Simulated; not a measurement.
Input file for the program:

Input:
```yaml
crystal:
  lattice:
    - [-2.025, 2.025, 3.575]
    - [2.025, -2.025, 3.575]
    - [2.025, 2.025, -3.575]
  atoms:
    - { symbol: La, position: [0.0, 0.0, 0.0] }
    - { symbol: B, position: [0.384615, 0.384615, 0.0] }
    - { symbol: B, position: [0.615385, 0.615385, 0.0] }
kpoints:
  mp_grid: { grid: [8, 8, 8] }
basis: { xc_grid: 2 }
hamiltonian:
  xc: pbesol
  pseudopotentials: { paw: { folder: ./paw }, kind: paw }
scf:
  occupations: { method: gaussian, width: 0.05 }
relax:
  f_tol: 0.02
  max_steps: 150
  cell: {}
output: { eigenvalues: true }
```

Output (shortened):

```
Pseudopotential: La, paw, valence charge 11
Pseudopotential: B, paw, valence charge 3
Functional definition: PBEsol
Crystal: 3 atoms, lattice volume = 58.639 Å³
Basis set: ecut = 420 eV, 1175 PW (Γ), exchange–correlation on 64×64×64 points (8 copies of the dense FFT grid, shifted against one another)
Bands: 13, of which v1, the nominal top of the filled ones, is band 9 counted from 1 (8 counted from 0)
Symmetry: 16 space group operations
Space group: I4/mmm (ITA 139), of the structure as read, at distance tolerance 3.9e-5 Å
k-points: 59 of 512
SCF 1 converged in 7 iterations: F = -6465.036497 eV  dr2 = 2.02e-8
relax step   1: F+E_penalty+E_count = -6465.03649714 eV  Δ(F+E_penalty+E_count) = +0.000e0 eV  max|allowed force component| = 1.683e0 eV/Å  Δτ_max = 0.0000 Å  P = -6.907 GPa  Ω = 58.639 Å³  (7 SCF iters, dr2 threshold 1.00e-7 eV, accepted)
Crystal: 3 atoms, lattice volume = 50.816 Å³
Basis set: ecut = 420 eV, 1023 PW (Γ), exchange–correlation on 64×64×64 points (8 copies of the dense FFT grid, shifted against one another)
SCF 2 converged in 6 iterations: F = -6465.119924 eV  dr2 = 1.06e-8
relax step   2: F+E_penalty+E_count = -6465.11992388 eV  Δ(F+E_penalty+E_count) = -8.343e-2 eV  max|allowed force component| = 7.277e-1 eV/Å  Δτ_max = 0.0102 Å  P = +4.002 GPa  Ω = 50.816 Å³  energy of the carried Pulay correction = +2.267e-3 eV  (6 SCF …
Crystal: 3 atoms, lattice volume = 54.374 Å³
Basis set: ecut = 420 eV, 1079 PW (Γ), exchange–correlation on 64×64×64 points (8 copies of the dense FFT grid, shifted against one another)
SCF 3 converged in 5 iterations: F = -6465.188595 eV  dr2 = 6.86e-8
relax step   3: F+E_penalty+E_count = -6465.18859515 eV  Δ(F+E_penalty+E_count) = -6.867e-2 eV  max|allowed force component| = 4.494e-1 eV/Å  Δτ_max = 0.0207 Å  P = -0.500 GPa  Ω = 54.374 Å³  energy of the carried Pulay correction = +1.197e-3 eV  (5 SCF …
Crystal: 3 atoms, lattice volume = 54.528 Å³
SCF 4 converged in 5 iterations: F = -6465.193332 eV  dr2 = 3.86e-8
relax step   4: F+E_penalty+E_count = -6465.19333175 eV  Δ(F+E_penalty+E_count) = -4.737e-3 eV  max|allowed force component| = 5.778e-2 eV/Å  Δτ_max = 0.0101 Å  P = -0.089 GPa  Ω = 54.528 Å³  energy of the carried Pulay correction = +1.152e-3 eV  (5 SCF …
Crystal: 3 atoms, lattice volume = 54.531 Å³
SCF 5 converged in 4 iterations: F = -6465.193509 eV  dr2 = 5.59e-8
relax step   5: F+E_penalty+E_count = -6465.19350915 eV  Δ(F+E_penalty+E_count) = -1.774e-4 eV  max|allowed force component| = 7.875e-4 eV/Å  Δτ_max = 0.0021 Å  P = -0.008 GPa  Ω = 54.531 Å³  energy of the carried Pulay correction = +1.151e-3 eV  (4 SCF …
Crystal: 3 atoms, lattice volume = 54.521 Å³
SCF 6 converged in 4 iterations: F = -6465.193525 eV  dr2 = 2.40e-9
relax step   6: F+E_penalty+E_count = -6465.19352527 eV  Δ(F+E_penalty+E_count) = -1.613e-5 eV  max|allowed force component| = 9.291e-5 eV/Å  Δτ_max = 0.0003 Å  P = +0.000 GPa  Ω = 54.521 Å³  energy of the carried Pulay correction = +1.154e-3 eV  (4 SCF …
Crystal: 3 atoms, lattice volume = 54.521 Å³
Basis set: ecut = 420 eV, 1079 PW (Γ), exchange–correlation on 60×60×60 points (8 copies of the dense FFT grid, shifted against one another)
SCF 7 converged in 5 iterations: F = -6465.192726 eV  dr2 = 8.62e-12
relax step   7: F+E_penalty+E_count = -6465.19272618 eV  Δ(F+E_penalty+E_count) = +7.991e-4 eV  max|allowed force component| = 1.838e-4 eV/Å  Δτ_max = 0.0000 Å  P = -0.024 GPa  Ω = 54.521 Å³  stress off target by 2.61e-2 GPa  SCF on the basis re-selected at …
SCF converged after 5 iterations
Stability not checked: this state was not tested for a lower state beside it, because too few of the mixer's solves of this state at the end of the SCF gave a …
Free energy (F): -6465.192726 eV
Harris-Foulkes:  -6465.192726 eV  (|F-HF|=1.82e-12)
Internal energy: -6465.190015 eV  (E = F + TS)
E sigma→0 (E₀):  -6465.191371 eV
Entropy (-TS):   -0.002711 eV (-0.904 meV/atom)
Fermi energy:    8.551272 eV
--- Per-component energies (eV) ---
  E_band       = -35.426434
  E_kinetic    = 274.117525
  E_local      = -362.844611  (includes V_loc(G=0)·N_el)
  E_nonlocal   = 108.472648
  E_hartree    = 120.672344
  E_xc         = -203.616136
  E_vxc        = -217.143847  (∫ρ·V_xc dr)
  E_paw        = -5478.667312  (= ΣΔE_a)
  E_vpaw       = -79.372840  (= ΣTr[D̂ρ^β])
  E_aug_tail   = 0.000009  (compensation charges beyond the density's cutoff)
  E_ewald      = -923.522940
  E_core_change = 0.198458  (= ΣΔE_core)
  E_smearing   = -0.002711  (= −TS)
  E_closure    = 0.000000  (closes the sum)
  Σ components = -6465.192726   (vs F -6465.192726, Δ=0.00e0)
--- Forces (eV/Å), atoms counted from 1 ---
  atom   1  La     0.00000000     0.00000000     0.00000000
  atom   2  B      0.00000000     0.00000000     0.00018376
  atom   3  B      0.00000000     0.00000000    -0.00018376
  max |Σ_I F_I| component: 9.71e-17 eV/Å
--- Stress (GPa, compression-positive) ---
       -0.022327       0.000000       0.000000
        0.000000      -0.022327       0.000000
        0.000000       0.000000      -0.026051
  P = ⅓ Tr σ = -0.0236 GPa (-0.236 kbar)
--- Band table (eV; the first three rows and the last of 59) ---
  k-point 0: bands = ["-22.8383", "-6.4818", "-6.3162", "-6.3162", "0.0386", "5.9475", "7.5990", "8.8699", "8.8699", "9.4091", "9.4091", "10.0613", "11.4186"]
  k-point 1: bands = ["-22.8243", "-6.5031", "-6.4561", "-6.3811", "0.3879", "6.0591", "7.2325", "7.7754", "8.6266", "8.8750", "10.2192", "10.7440", "11.6639"]
  k-point 2: bands = ["-22.7905", "-6.7141", "-6.5549", "-6.5341", "0.8713", "6.0957", "6.9302", "7.1908", "8.0049", "8.5573", "11.3091", "11.5564", "11.8776"]
  k-point 58: bands = ["-22.7975", "-7.0383", "-6.4351", "-6.4351", "0.5318", "5.8293", "8.3690", "8.3690", "8.9225", "9.0223", "11.7247", "11.8044", "11.8044"]
--- Relaxed structure (6 steps of the walk, 6 accepted, 1 SCFs on fresh bases) ---
  F+E_penalty+E_count = -6465.19272618 eV   max|allowed force component| = 1.838e-4 eV/Å   (the final SCF, on the basis selected at the relaxed cell)
  cell:  # Å, volume = 54.5207 Å³
    - [-1.9875700595026047, 1.9875700595026047, 3.4502994964146216]
    - [1.9875700595026047, -1.9875700595026047, 3.4502994964146216]
    - [1.9875700595026047, 1.9875700595026047, -3.4502994964146216]
  atoms:
    - { symbol: La, position: [0.0, 0.0, 0.0] }
    - { symbol: B, position: [0.38783569698008113, 0.38783569698008113, 0.0] }
    - { symbol: B, position: [0.6121643030199188, 0.6121643030199188, 0.0] }
```

Cost: roughly 24 core-seconds on shared cores.

The start of the workflow was typed in or built on a structure type; neither database checked (COD, Materials Project) lists it. Its standing as an ambient phase is unchecked. The PBEsol relaxation kept the symmetry of its start; its stability against distortions is not shown here. Its formation energy is positive at this level, so the cell may be metastable or incomplete. Spin–orbit coupling is left out wherever it is not named.

Potentials: the earlier of the program's two PAW sets. The files were generated under PBE; for other functionals the program regenerates the frozen cores, and for LDA and PBEsol the local potential too.

The program is a plane-wave DFT code.
